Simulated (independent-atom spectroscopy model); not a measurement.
**X-ray reflectivity of CdTe / SiC**

Simulated: specular X-ray reflectivity by Parratt recursion with Névot-Croce roughness and Henke factors; no beam divergence or background; θ is the grazing angle of incidence, not 2θ. Photon energy 8047.8 eV; layers from the top.

| layer | density (g/cm³) | thickness (nm) | roughness of its top (nm) |
| --- | --- | --- | --- |
| CdTe | 5.27 | 5.7 | 0.2 |
| SiC | 3.21 | substrate | 0.35 |

```
θ (°)  log₁₀ R
  0.1    -0.03
 0.15    -0.05
  0.2    -0.08
 0.25    -0.15
  0.3    -0.73
 0.35    -1.01
  0.4    -1.24
 0.45    -1.45
  0.5    -1.66
 0.55    -1.88
  0.6    -2.10
 0.65    -2.33
  0.7    -2.57
 0.75    -2.82
  0.8    -3.04
 0.85    -3.21
  0.9    -3.30
 0.95    -3.32
    1    -3.32
 1.05    -3.31
  1.1    -3.33
 1.15    -3.36
  1.2    -3.42
 1.25    -3.49
  1.3    -3.59
 1.35    -3.71
  1.4    -3.84
 1.45    -3.99
  1.5    -4.14
 1.55    -4.28
  1.6    -4.37
 1.65    -4.42
  1.7    -4.41
 1.75    -4.39
  1.8    -4.37
 1.85    -4.36
  1.9    -4.37
 1.95    -4.39
    2    -4.44
 2.05    -4.51
  2.1    -4.59
 2.15    -4.69
  2.2    -4.80
 2.25    -4.92
  2.3    -5.02
 2.35    -5.10
  2.4    -5.14
 2.45    -5.15
  2.5    -5.14
 2.55    -5.12
```

The reflectivity stays below one half from 0.3° on. Away from its ends the grid shows 2 minima deeper than 0.02 in log₁₀ R, and log₁₀ R is -5.1 at 2.55°.
